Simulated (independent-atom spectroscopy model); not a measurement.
## X-ray fluorescence of EuAgP

Material: EuAgP, density 7.167 g/cm³ (from a cell in the Crystallography Open Database). Calculated with the Sherman equation for a thick sample under monochromatic light: primary fluorescence only, ideal detector. Only a fixed set of main lines is modelled (Kα, Kβ; from Sc Lℓ, Lη, Lα, Lβ1-4,6,15, Lγ1-3; from Gd Mα and Mβ, which are rough), and Siegbahn partners within 80 eV are merged at their weighted mean. Lines under 1 keV or 0.3 % are left out.

Input settings:

```yaml
task: "xrf"
elements: ["Eu", "Ag", "P"]
counts: [1, 1, 1]
density: 7.167   # g/cm^3
photon_energy: 40.0   # keV
incidence_angle: 60   # deg
take_off_angle: 40   # deg
```

Conditions: 40 keV photons, incidence 60°, take-off 40° from the surface.

| energy (keV) | assignment | relative intensity | depth (μm) |
| --- | --- | --- | --- |
| 5.843 | Eu Lα1,2 | 0.54 | 2.7 |
| 6.457 | Eu Lβ1 | 0.45 | 3.4 |
| 21.990 | Ag Kα2 | 52.1 | 30 |
| 22.163 | Ag Kα1 | 100.0 | 30 |
| 24.932 | Ag Kβ1,3 | 34.2 | 38 |
| 25.456 | Ag Kβ2 | 6.1 | 39 |

The depth is the 1/e sampling depth of each line in this geometry.

No peak is listed for P: its lines are not excited, lie outside the range or fall under the cut.
